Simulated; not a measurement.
AlGa₃N₄:
```xyz
8
Lattice="3.1647 0.0000 0.0000 -1.5823 2.7407 0.0000 0.0000 0.0000 10.2833" Properties=species:S:1:pos:R:3 pbc="T T T"
Ga     1.5823     0.9136     0.0296
N      1.5823     0.9136     1.9839
Ga     0.0000     0.0000     2.6273
N      0.0000     0.0000     4.5823
Ga     1.5823     0.9136     5.2295
N      1.5823     0.9136     7.1891
Al     0.0000     0.0000     7.7626
N      0.0000     0.0000     9.6587
```

Relaxed with PBEsol. Independent-particle spectrum: no excitons, no local fields, no scissors shift; 0.1 eV broadening; ε₁ of the summed bands alone.

Tabulate the dielectric function from DFT-PBEsol with PAW potentials.



| E (eV) | ε₁ xx | ε₂ xx | ε₁ zz | ε₂ zz |
|---|---|---|---|---|
| 0.0 | 5.48 | 0.00 | 5.68 | 0.00 |
| 0.4 | 5.50 | 0.00 | 5.70 | 0.00 |
| 0.8 | 5.56 | 0.00 | 5.76 | 0.00 |
| 1.2 | 5.66 | 0.00 | 5.86 | 0.00 |
| 1.6 | 5.82 | 0.00 | 6.03 | 0.00 |
| 2.0 | 6.12 | 0.00 | 6.31 | 0.00 |
| 2.4 | 6.72 | 0.50 | 7.01 | 0.21 |
| 2.8 | 6.54 | 0.96 | 6.97 | 0.96 |
| 3.2 | 6.47 | 1.22 | 6.91 | 1.24 |
| 3.6 | 6.38 | 1.24 | 6.96 | 1.42 |
| 4.0 | 6.70 | 1.32 | 7.14 | 1.59 |
| 4.4 | 6.99 | 1.51 | 7.48 | 1.79 |
| 4.8 | 7.54 | 1.73 | 8.08 | 2.06 |
| 5.2 | 8.70 | 2.61 | 9.42 | 2.55 |
| 5.6 | 8.39 | 4.37 | 10.64 | 7.54 |
| 6.0 | 7.16 | 5.69 | 7.06 | 8.65 |
| 6.4 | 7.42 | 5.86 | 4.80 | 8.36 |
| 6.8 | 5.79 | 7.69 | 4.09 | 7.35 |
| 7.2 | 5.06 | 7.11 | 3.18 | 8.06 |
| 7.6 | 3.77 | 8.11 | 1.79 | 8.86 |
| 8.0 | 1.81 | 7.74 | -0.52 | 6.21 |
| 8.4 | 0.99 | 7.28 | 0.71 | 4.29 |
| 8.8 | 1.39 | 5.82 | 1.65 | 4.01 |
| 9.2 | 0.96 | 6.47 | 2.23 | 4.52 |
| 9.6 | 0.70 | 5.87 | 2.17 | 5.06 |
| 10.0 | 0.42 | 4.88 | 2.15 | 4.94 |
| 10.4 | 1.03 | 5.01 | 2.03 | 7.07 |
| 10.8 | 0.71 | 6.39 | 0.62 | 7.75 |
| 11.2 | 0.16 | 6.43 | 0.02 | 6.11 |
| 11.6 | -1.20 | 6.93 | -2.73 | 7.36 |
| 12.0 | -2.95 | 5.13 | -3.45 | 4.46 |

From ε at 4.2 eV (xx: 6.82 + 1.42i), find n, k, the normal reflectivity and the absorption coefficient.

n = 2.63, k = 0.270, R = 21 %, α = 2kE/ħc = 110000 cm⁻¹.

With all bands, ε∞ without local fields is 5.64 (xx = yy), 5.83 (zz). DFPT, with local fields, gives 5.45 (xx = yy), 5.62 (zz).

Space group P3m1. The start of the workflow was typed in or built on a structure type; neither database checked (COD, Materials Project) lists it. Its standing as an ambient phase is unchecked. The PBEsol relaxation kept the symmetry of its start; whether a distortion lowers the energy is not shown. Scalar-relativistic: spin–orbit coupling is off unless named, which matters more the heavier the elements.

Potentials: the earlier of the program's two PAW sets. The files were generated under PBE; for other functionals the program regenerates the frozen cores, and for LDA and PBEsol the local potential too.
